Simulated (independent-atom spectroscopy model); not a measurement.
**X-ray reflectivity of Au / SiO₂**

Simulated: specular X-ray reflectivity by Parratt recursion with Névot-Croce roughness and Henke factors; no beam divergence or background; θ is the grazing angle of incidence, not 2θ. Photon energy 17479.3 eV; layers from the top.

```csv
layer,density (g/cm³),thickness (nm),roughness of its top (nm)
Au,19.18,15.4,0.99
SiO₂,2.2,substrate,0.62
```

(θ (°), log₁₀ R): (0.080, -0.04), (0.110, -0.05), (0.140, -0.07), (0.170, -0.10), (0.200, -0.14), (0.230, -0.21), (0.260, -0.44), (0.290, -1.26), (0.320, -1.14), (0.350, -1.74), (0.380, -2.41), (0.410, -1.88), (0.440, -2.24), (0.470, -4.35), (0.500, -2.78), (0.530, -2.65), (0.560, -3.16), (0.590, -4.37), (0.620, -3.42), (0.650, -3.37), (0.680, -3.81), (0.710, -4.44), (0.740, -4.08), (0.770, -4.04), (0.800, -4.36), (0.830, -4.76), (0.860, -4.71), (0.890, -4.70), (0.920, -4.91), (0.950, -5.20), (0.980, -5.29), (1.010, -5.34), (1.040, -5.50), (1.070, -5.72), (1.100, -5.87), (1.130, -5.97), (1.160, -6.12), (1.190, -6.30), (1.220, -6.47), (1.250, -6.61), (1.280, -6.76), (1.310, -6.93), (1.340, -7.10), (1.370, -7.26), (1.400, -7.43), (1.430, -7.60), (1.460, -7.78), (1.490, -7.95), (1.520, -8.13), (1.550, -8.30), (1.580, -8.49), (1.610, -8.67), (1.640, -8.86)

The reflectivity stays below one half from 0.26° on. Away from its ends the grid shows 6 minima deeper than 0.02 in log₁₀ R, and log₁₀ R is -8.9 at 1.64°.
